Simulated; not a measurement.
ZrSiS:
Space group P4/nmm, origin choice 1 (No. 129); a = b = 3.5186 Å, c = 8.0294 Å, α = β = γ = 90.00°

```tsv
atom	site	symmetry	x	y	z
S	2c	4mm	0.5000	0.0000	0.3795
Si	2a	-4m2	0.0000	0.0000	0.0000
Zr	2c	4mm	0.0000	0.5000	0.2710
```

Relaxed at zero pressure with PBEsol (plane waves, PAW).

Q: The volume is raised by 9 % and shape and atoms relax at that volume. What pressure results, and how do the axes share the change?

A: -9.5 GPa; a 2.2 %, b 2.2 %, c 4.3 %; the energy rises by 50 meV/atom.

Q: Give the new structure.

A: 
Space group P4/nmm, origin choice 1 (No. 129); a = b = 3.597 Å, c = 8.374 Å, α = β = γ = 90.00°

```json
[
 {"atom": "S", "site": "2c", "symmetry": "4mm", "x": "0.5000", "y": "0.0000", "z": "0.3736"},
 {"atom": "Si", "site": "2a", "symmetry": "-4m2", "x": "0.0000", "y": "0.0000", "z": "0.0000"},
 {"atom": "Zr", "site": "2c", "symmetry": "4mm", "x": "0.0000", "y": "0.5000", "z": "0.2652"}
]
```

The phase is kept; no other phase was compared at this pressure.

The workflow started from an entry of the Crystallography Open Database (COD). Whether it is the stable phase at ambient conditions was not checked. The PBEsol relaxation kept the symmetry of its start; its stability against distortions is not shown here. The run is not spin-polarised.

Potentials: the later of the program's two PAW sets.
